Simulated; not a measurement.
An elastic tensor (GPa, Voigt order, standard axes) from plane-wave PAW r²SCAN:

```
  464    111   40.1   27.5    0.0    0.0
  111    464   40.1  -27.5    0.0    0.0
 40.1   40.1    630    0.0    0.0    0.0
 27.5  -27.5    0.0    222    0.0    0.0
  0.0    0.0    0.0    0.0    222   27.5
  0.0    0.0    0.0    0.0   27.5    177
```

Which of these materials gives this?
A. SiO2, P3_221 (Si on 3a, O on 6c)
B. B, α-B12
C. MnS, nearly rock salt

B, B, α-B12

Space group R-3m (α-B12). The r²SCAN relaxation kept the symmetry of its start; phonons on a q-mesh show no instability.

Potentials: the later of the program's two PAW sets.
